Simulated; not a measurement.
Starting cell, CaTiO3 (cubic perovskite):

```xyz
10
Lattice="7.6088 0.0000 0.0000 3.8044 3.8044 0.0000 0.0000 0.0000 3.8044" Properties=species:S:1:pos:R:3 pbc="T T T"
Ca     0.0000     0.0000     0.0000
Ca     3.8044     0.0000     0.0000
Ti     1.9022     1.9022     1.9022
Ti     5.7066     1.9022     1.9022
O      7.6088     1.9022     1.9022
O      3.8044     1.9022     1.9022
O      1.9022     1.9022     0.0000
O      5.7066     1.9022     0.0000
O      1.9022     0.0000     1.9022
O      5.7066     0.0000     1.9022
```

A phonon eigenvector at M = (0.5, 0.5, 0.0) is frozen into this cell: atom i moves by Q times the vector below, so Q is the largest atomic displacement, in Å. The cell is held. (q is in reciprocal vectors of the primitive cell; the cell shown is doubled to hold the pattern.)

```tsv
atom	x	y	z
O5	0.000	1.000	0.000
O6	0.000	-1.000	0.000
O9	-1.000	0.000	0.000
O10	1.000	0.000	0.000
```

Atoms not listed stay in place.

These are LDA (plane waves to 420 eV, PAW, scalar-relativistic) values and carry that method's errors. k mesh 9×9×9 (Γ-centred), Fermi-Dirac smearing 0.05 eV. The energy includes the smearing's −TS. CaTiO3 is run without spin polarisation. CaTiO3 was relaxed with its symmetry unable to fall. The PAW data are the program's earlier set. This is a high-temperature form of CaTiO3. ΔE is measured from the undisplaced structure.

```
Q (Å)   −dE/dQ from forces (eV/Å)  ΔE (meV/cell)
------  -------------------------  -------------
-0.660                      7.057              …
-0.550                      2.904           -286
-0.440                          …           -444
-0.330                     -1.243           -376
-0.220                     -1.582           -211
-0.110                     -1.044            -60
0.000                       0.000              0
0.110                       1.044            -60
0.220                       1.582           -211
0.330                       1.243           -376
0.440                           …           -444
0.550                      -2.904           -286
0.660                      -7.057              …
```

### Question
Fill in the missing entries.

### Answer

- -0.660, ΔE (meV/cell): 248
- -0.440, −dE/dQ from forces (eV/Å): 0.198
- 0.440, −dE/dQ from forces (eV/Å): -0.198
- 0.660, ΔE (meV/cell): 248

(For displaced atoms, the force is minus the slope of the energy, and its curvature is a force constant, which sets phonon frequencies.)
